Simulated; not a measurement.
W2NS2:
```xyz
5
Lattice="3.0317 0.0000 0.0000 -1.5158 2.6255 0.0000 0.0000 0.0000 38.0000" Properties=species:S:1:pos:R:3 pbc="T T F"
S      0.0000     1.7503    15.9533
W      1.5158     0.8752    17.5974
N      0.0000     0.0000    19.0000
W      0.0000     1.7503    20.4026
S      1.5158     0.8752    22.0467
```
The layer is periodic in x and y and isolated along z.

Relaxed with PBE. Special points in fractions of this cell's reciprocal vectors: Γ (0.000, 0.000, 0.000); M (0.500, 0.000, 0.000); K (0.333, 0.333, 0.000).

### Question
List the band energies nearest the Fermi level at these points for PBE with spin–orbit coupling in a plane-wave PAW code.

### Answer
In eV from the Fermi level; about four levels below and three above (degenerate sets whole), none deeper than 8.9 eV; points with the same levels are listed once.

| k | below | above |
|---|---|---|
| Γ | -0.69 -0.69 -0.50 -0.50 | 0.15 0.15 0.21 0.21 |
| M | -2.01 -2.01 -1.70 -1.70 | 2.22 2.22 2.29 2.29 |
| K | -4.17 -4.17 -0.18 -0.18 | 0.20 0.20 0.38 0.38 |

Space group P-3m1 (M2XT2 MXene (fcc sites)-type). The layer was typed in or built on a layer type; whether it exists free-standing was not checked. Symmetry was held in the PBE relaxation; its stability against distortions is not shown here. The workflow began spin-polarised and lost its moments.

Potentials: the later of the program's two PAW sets.
